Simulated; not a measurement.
ZrCl₄:
```cif
data_Cl8Zr2
_chemical_formula_sum 'Zr2 Cl8'
_space_group_name_H-M_alt 'P2/c'
_space_group_IT_number 13
_space_group_name_Hall '-P 2yc'
_cell_length_a 6.14406
_cell_length_b 7.14622
_cell_length_c 6.07485
_cell_angle_alpha 90.000
_cell_angle_beta 109.183
_cell_angle_gamma 90.000
loop_
_space_group_symop_operation_xyz
  'x, y, z'
  '-x, -y, -z'
  '-x, y, -z+1/2'
  'x, -y, z+1/2'
loop_
_atom_site_label
_atom_site_type_symbol
_atom_site_symmetry_multiplicity
_atom_site_Wyckoff_symbol
_atom_site_fract_x
_atom_site_fract_y
_atom_site_fract_z
_atom_site_occupancy
Zr1 Zr 2 e 0.00000 0.16890 0.25000 1
Cl1 Cl 4 g 0.73711 0.37299 0.00951 1
Cl2 Cl 4 g 0.23458 0.11062 0.99596 1
```

Relaxed at zero pressure with DFT-LDA with PAW potentials.

Task: The volume is raised by 3 % and shape and atoms relax at that volume. What pressure results, and how do the axes share the change?

Result: -0.4 GPa; a 1.2 %, b 1.2 %, c 0.5 %; the energy rises by 1 meV/atom.

Task: The gap sampled on the k-mesh is 3.36 eV before. And after?

Result: 3.44 eV.

Task: Give the new structure.

Result: 
Space group P2/c (No. 13); a = 6.2149 Å, b = 7.2347 Å, c = 6.1069 Å, α = 90.00°, β = 109.10°, γ = 90.00°

```tsv
atom	site	symmetry	x	y	z
Zr	2e	2	0.0000	0.1671	0.2500
Cl	4g	1	0.2609	0.3693	0.4869
Cl	4g	1	0.2311	0.1093	0.9959
```

The phase is kept; no other phase was compared at this pressure.

The first step of the workflow began from a Materials Project structure, measured or hypothetical; the Crystallography Open Database files this formula in space group No. 13, but the cells were not matched. Whether it is the stable phase at ambient conditions was not checked. The LDA relaxation kept the symmetry of its start; whether a distortion lowers the energy is not shown. The run is not spin-polarised. A crystal of weakly bound chains computed without a dispersion correction: the cell and the soft elastic constants depend strongly on that. Spin–orbit coupling is left out wherever it is not named.

Potentials: the later of the program's two PAW sets.
